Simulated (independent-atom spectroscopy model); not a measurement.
## CBr₃F: microprobe k-ratios

Material: CBr₃F, density 2.801 g/cm³ (from a DFT-relaxed cell). k-ratios are calculated against notional pure-element standards by Monte Carlo with 8000 tracks; absorption is included, secondary fluorescence is not, and H to Be give no line. Absorption of lines under 1 keV comes from tables that are poor there, so their k-ratios are uncertain by tens of per cent; lines near an edge of the matrix are ill-defined too.

Beam 10 keV at normal incidence, take-off angle 52.5°.

| line | mass share (%) | k-ratio | k / mass fraction | escaping fraction | mean depth (nm) |
| --- | --- | --- | --- | --- | --- |
| C Kα | 4.4 | 0.0117 | 0.26 | 0.13 | 360 |
| Br Lα | 88.5 | 0.849 | 0.96 | 0.89 | 320 |
| F Kα | 7.0 | 0.0531 | 0.76 | 0.54 | 340 |

Run: 0.46 s of CPU time on 1 thread of Intel(R) Xeon(R) Processor @ 2.60GHz (shared host), peak memory 0.87 GiB. The time includes the standards where they had not yet been cached.
